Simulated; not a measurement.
# Alloying Nb with W

These are results of DFT PBEsol, scalar-relativistic, plane waves, PAW, not measurements. Run with 420 eV cutoff, 14×14×14 k-mesh, Gaussian smearing of 0.10 eV, no spin polarisation.

The relaxed crystal:

```yaml
crystal:
  lattice:
    - [0.00000, 0.00000, -3.27287]
    - [-3.27287, 0.00000, 0.00000]
    - [1.63644, 4.90274, 1.63644]
  atoms:
    - { symbol: Nb, position: [0.66667, 0.66667, 0.33333] }
    - { symbol: Nb, position: [0.00000, 0.00000, 0.00000] }
    - { symbol: Nb, position: [0.33333, 0.33333, 0.66667] }
```

W takes some of the 3 Nb sites (atoms counted from 1 in the order above); cell and atoms are relaxed within the symmetry of each ordered start. The mixing energy is per mixed site over the two end members in this structure and cell, which needn't be the stable phases, so a gain doesn't show that the mixture is stable. These are small ordered cells, not random alloys.

Spin–orbit coupling is left out, which can shift energies with elements as heavy as these.

End members: Nb at 17.51 Å³/atom and W at 15.69 Å³/atom.

(1) Do Nb and W mix with a gain or a cost in energy here?

(2) How well does Vegard's rule hold for the volume?

Answers

(1) With a gain in all cells computed: -32.9 meV/site at x = 0.333 (sites 1), -64.3 meV/site at x = 0.667 (sites 2 3).

(2) The excess over the straight line is -0.55 % at x = 0.333, -0.49 % at x = 0.667.

Cost: 4 runs of about 5.9 core-minutes in all, on AMD EPYC 7R43 (Zen 3) (shared hosts).